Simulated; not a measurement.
BeS:
```
BeS
1.0
    0.00000     2.39805     2.39805
    2.39805     0.00000     2.39805
    2.39805     2.39805     0.00000
Be S
1 1
Direct
  0.00000   0.00000   0.00000
  0.25000   0.25000   0.25000
```

Tensor components refer to the Cartesian frame of this cell.

Question: Give the proper piezoelectric stress tensor with relaxed ions from LDA (plane waves, PAW).

Answer: In C/m², rows x, y, z, Voigt columns; mesh uncertainty up to 0.00.
```
 0.00   0.00   0.00  -0.15   0.00   0.00
 0.00   0.00   0.00   0.00  -0.15   0.00
 0.00   0.00   0.00   0.00   0.00  -0.15
```

The elastic tensor of the same run (GPa):

```
 168  68.9  68.9   0.0   0.0   0.0
68.9   168  68.9   0.0   0.0   0.0
68.9  68.9   168   0.0   0.0   0.0
 0.0   0.0   0.0  87.0   0.0   0.0
 0.0   0.0   0.0   0.0  87.0   0.0
 0.0   0.0   0.0   0.0   0.0  87.0
```

Question: Convert to strain constants d = e·S.

Answer: In pC/N:
```
 0.0   0.0   0.0  -1.7   0.0   0.0
 0.0   0.0   0.0   0.0  -1.7   0.0
 0.0   0.0   0.0   0.0   0.0  -1.7
```

Space group F-43m (zinc blende). The cell was relaxed with LDA under the symmetry of its start. Signs of piezoelectric constants follow the polarity of the cell as given.

Potentials: the earlier of the program's two PAW sets. The files were generated under PBE; for other functionals the program regenerates the frozen cores, and for LDA and PBEsol the local potential too.
